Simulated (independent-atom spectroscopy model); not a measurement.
# X-ray reflectivity of NbN / MgO

Simulated: specular X-ray reflectivity by Parratt recursion with Névot-Croce roughness and Henke factors; no beam divergence or background; θ is the grazing angle of incidence, not 2θ. Photon energy 17479.3 eV; layers from the top.

```tsv
layer	density (g/cm³)	thickness (nm)	roughness of its top (nm)
NbN	7.43	7.32	0.43
MgO	3.58	substrate	0.68
```

| θ (°) | log₁₀ R |
| --- | --- |
| 0.1 | -0.01 |
| 0.15 | -0.27 |
| 0.2 | -0.75 |
| 0.25 | -1.44 |
| 0.3 | -2.39 |
| 0.35 | -2.74 |
| 0.4 | -2.58 |
| 0.45 | -2.72 |
| 0.5 | -3.09 |
| 0.55 | -3.63 |
| 0.6 | -3.89 |
| 0.65 | -3.79 |
| 0.7 | -3.84 |
| 0.75 | -4.06 |
| 0.8 | -4.42 |
| 0.85 | -4.71 |
| 0.9 | -4.76 |
| 0.95 | -4.79 |
| 1 | -4.94 |
| 1.05 | -5.19 |
| 1.1 | -5.44 |
| 1.15 | -5.59 |
| 1.2 | -5.69 |
| 1.25 | -5.82 |
| 1.3 | -6.00 |
| 1.35 | -6.21 |
| 1.4 | -6.40 |
| 1.45 | -6.55 |
| 1.5 | -6.70 |
| 1.55 | -6.87 |
| 1.6 | -7.06 |
| 1.65 | -7.25 |
| 1.7 | -7.43 |
| 1.75 | -7.60 |
| 1.8 | -7.78 |
| 1.85 | -7.97 |
| 1.9 | -8.17 |
| 1.95 | -8.36 |
| 2 | -8.56 |
| 2.05 | -8.75 |
| 2.1 | -8.95 |

The reflectivity stays below one half from 0.2° on. Away from its ends the grid shows 2 minima deeper than 0.02 in log₁₀ R, and log₁₀ R is -9.0 at 2.1°.
